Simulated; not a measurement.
The cell below is in an arbitrary setting: basis, origin, orientation and order of atoms are not standard.

```
MgB2
1.0
    1.33538     1.33538     4.18065
   -1.33538    -1.33538     4.18065
    1.33538    -1.33538    -4.18065
B Mg
2 1
Direct
  0.24674   0.22943   0.66800
  0.67740   0.66009   0.66800
  0.96207   0.94476   0.66800
```

Problem. What is the symmetry of this crystal? Give space group, standard cell and sites.

Solution. Tetragonal, point group 4/mmm, Pearson symbol tI6; the primitive cell holds 3 atoms. Sites, in one of the equivalent choices of origin:

Space group I4/mmm (No. 139); a = b = 2.6708 Å, c = 8.3613 Å, α = β = γ = 90.00°

```tsv
atom	site	symmetry	x	y	z
Mg	2a	4/mmm	0.0000	0.0000	0.0000
B	4e	4mm	0.0000	0.0000	0.2847
```

The structure was relaxed: r2SCAN, not spin-polarised, no dispersion term. This is a model phase: the elements were set into a structure type, and it need not exist. By spglib and pymatgen, symprec 0.01 Å.
